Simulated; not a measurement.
Input file for the program:

Input:
```yaml
crystal:
  lattice:
    - [3.1829717776, 0.0, 0.0]
    - [-1.5914858888, 2.756534419, 0.0]
    - [0.0, 0.0, 5.1155711265]
  atoms:
    - { symbol: Zr, position: [0.3333333333, 0.6666666667, 0.75] }
    - { symbol: Zr, position: [0.6666666667, 0.3333333333, 0.25] }
kpoints:
  mp_grid: { grid: [15, 15, 8] }
  band_path:
    path:
      - [[0.0, 0.0, 0.0], [0.5, 0.0, 0.0], [0.3333333333, 0.3333333333, 0.0], [0.0, 0.0, 0.0], [0.0, 0.0, 0.5], [0.5, 0.0, 0.5], [0.3333333333, 0.3333333333, 0.5], [0.0, 0.0, 0.5]]  # Γ-M-K-Γ-A-L-H-A
      - [[0.5, 0.0, 0.5], [0.5, 0.0, 0.0]]  # L-M
      - [[0.3333333333, 0.3333333333, 0.5], [0.3333333333, 0.3333333333, 0.0]]  # H-K
    npoints: 12
basis: { xc_grid: 2 }
hamiltonian:
  xc: pbe
  dispersion: d3bj
  pseudopotentials: { kind: paw }
scf:
  n_extra_bands: 8
  convergence: { dr2_threshold: 0.0000000001 }
  occupations: { method: gaussian, width: 0.1 }
checkpoint: { write: metal.run }
output:
  forces: true
  stress: true
  eigenvalues: true
  cutoff_correction: 700 eV
  dos:
    e_range: [-15.0, 12.0]
    de: 0.05
    nscf_kmesh: { grid: [22, 22, 12] }
    projected: { site_lists: { cell: [Zr] } }
```

Output (shortened):

```
Pseudopotential: Zr, paw, valence charge 12
Functional definition: PBE
Crystal: 2 atoms, lattice volume = 44.884 Å³
Basis set: ecut = 420 eV, 857 PW (Γ), exchange–correlation on 48×48×72 points (8 copies of the dense FFT grid, shifted against one another)
Bands: 20, of which v1, the nominal top of the filled ones, is band 12 counted from 1 (11 counted from 0)
Symmetry: 24 space group operations
Space group: P63/mmc (ITA 194), of the structure as read, at distance tolerance 3.6e-5 Å
k-points: 135 of 1800
SCF iter   1: F=—  HF=-8368.751250 eV  |F-HF|=—  |Δ(HF+E_count)|=         —  Δρ=2.97e-3  dr2=1.32e-3  ethr=1.77e-3  ⟨swp⟩=5.0  Hψ=11003  notcnv=0  defer=1
preconditioner: auto → Kerker (q_TF=auto, 2.458 Å⁻¹)
SCF iter   2: F=—  HF=-8368.750935 eV  |F-HF|=—  |Δ(HF+E_count)|=   3.16e-4  Δρ=1.80e-3  dr2=5.36e-4  ethr=5.50e-6  ⟨swp⟩=2.9  Hψ=5283  notcnv=0  defer=2
SCF iter   3: F=—  HF=-8368.751340 eV  |F-HF|=—  |Δ(HF+E_count)|=   4.06e-4  Δρ=2.56e-4  dr2=1.96e-5  ethr=2.23e-6  ⟨swp⟩=2.2  Hψ=3193  notcnv=0  defer=2
SCF iter   4: F=—  HF=-8368.751331 eV  |F-HF|=—  |Δ(HF+E_count)|=   9.10e-6  Δρ=8.91e-5  dr2=2.89e-6  ethr=8.17e-8  ⟨swp⟩=2.5  Hψ=4008  notcnv=0  defer=2
SCF iter   5: F=—  HF=-8368.751331 eV  |F-HF|=—  |Δ(HF+E_count)|=   7.22e-8  Δρ=1.37e-5  dr2=6.83e-8  ethr=1.20e-8  ⟨swp⟩=3.0  Hψ=4001  notcnv=0  defer=2
SCF iter   6: F=—  HF=-8368.751331 eV  |F-HF|=—  |Δ(HF+E_count)|=   3.96e-7  Δρ=3.45e-6  dr2=3.15e-9  ethr=2.85e-10  ⟨swp⟩=1.6  Hψ=2803  notcnv=0  defer=2
SCF iter   7: F=-8368.751331 eV  HF=-8368.751331 eV  |F-HF|=3.64e-12  |Δ(HF+E_count)|=  4.57e-10  Δρ=3.12e-7  dr2=2.07e-11  ethr=1.00e-12  ⟨swp⟩=6.1  Hψ=11990  notcnv=0
SCF 1 converged in 7 iterations: F = -8368.751331 eV  dr2 = 2.07e-11
NSCF: frozen V_eff on 111 k-points
NSCF: frozen V_eff on 364 k-points
SCF converged after 7 iterations
Free energy (F): -8368.751331 eV
Harris-Foulkes:  -8368.751331 eV  (|F-HF|=3.64e-12)
Internal energy: -8368.741352 eV  (E = F + TS)
E sigma→0 (E₀):  -8368.746341 eV
Entropy (-TS):   -0.009979 eV (-4.990 meV/atom)
Estimated correction to a cutoff of 700 eV: -0.000810 eV
Fermi energy:    14.630137 eV
--- Per-component energies (eV) ---
  E_band       = -178.204300
  E_kinetic    = 667.458590
  E_local      = -1219.229019  (includes V_loc(G=0)·N_el)
  E_nonlocal   = 161.360049
  E_hartree    = 377.977769
  E_xc         = -323.717616
  E_vxc        = -382.407920  (∫ρ·V_xc dr)
  E_paw        = -5908.420021  (= ΣΔE_a)
  E_vpaw       = -161.341656  (= ΣTr[D̂ρ^β])
  E_aug_tail   = 0.000050  (compensation charges beyond the density's cutoff)
  E_ewald      = -2123.072902
  E_disp       = -1.098251  (pairwise vdW)
  E_smearing   = -0.009979  (= −TS)
  E_closure    =  0.000000  (closes the sum)
  Σ components = -8368.751331   (vs F -8368.751331, Δ=0.00e0)
  [band-id]    e_kinetic+e_local+e_nonlocal+2·e_hartree+e_vxc+e_vpaw+e_augmentation_tail = -178.204367   (vs E_band -178.204300, Δ=-6.77e-5)
--- Forces (eV/Å), atoms counted from 1 ---
  atom   1  Zr     0.00000000     0.00000000     0.00000000
  atom   2  Zr     0.00000000     0.00000000     0.00000000
  max |Σ_I F_I| component: 6.94e-18 eV/Å
--- Stress (GPa, compression-positive) ---
        0.007285       0.000000       0.000000
        0.000000       0.007285       0.000000
        0.000000       0.000000       0.000189
  P = ⅓ Tr σ = 0.0049 GPa (0.049 kbar)
--- Band table (eV; the first three rows and the last of 135) ---
  k-point 0: bands = ["-34.1379", "-33.9635", "-12.7273", "-11.7515", "-11.7515", "-11.6146", "-11.6008", "-11.6008", "8.9019", "11.4803", "15.4943", "15.4943", "15.5586", "15.8546", "16.2021", "16.2021", "16.8826", "16.8826", "19.2308", "19.2308"]
  k-point 1: bands = ["-34.1313", "-33.9702", "-12.6878", "-11.7458", "-11.7458", "-11.6602", "-11.6066", "-11.6066", "9.0367", "11.4767", "15.4286", "15.4286", "15.4553", "15.6031", "16.1034", "16.1034", "17.0825", "17.0825", "19.2692", "19.2692"]
  k-point 2: bands = ["-34.1127", "-33.9894", "-12.5742", "-11.7886", "-11.7296", "-11.7296", "-11.6231", "-11.6231", "9.4216", "11.4139", "15.0672", "15.1833", "15.3323", "15.3323", "15.8692", "15.8692", "17.5629", "17.5629", "19.2893", "19.2893"]
  k-point 134: bands = ["-33.9360", "-33.9360", "-12.4729", "-12.4729", "-12.2260", "-12.2260", "-11.7927", "-11.7927", "13.1080", "13.1080", "13.2967", "13.2967", "14.6192", "14.6192", "16.6877", "16.6877", "19.2133", "19.2133", "23.0208", "23.0208"]
```

Cost: very roughly 18 core-seconds on shared cores.

Space group P6_3/mmc (hcp (Mg type)). Symmetry was held in the PBE+D3(BJ) relaxation. The run is not spin-polarised. The pairwise dispersion correction was not fitted to metals. Spin–orbit coupling is left out wherever it is not named.

Potentials: the later of the program's two PAW sets.

The program is a plane-wave DFT code.
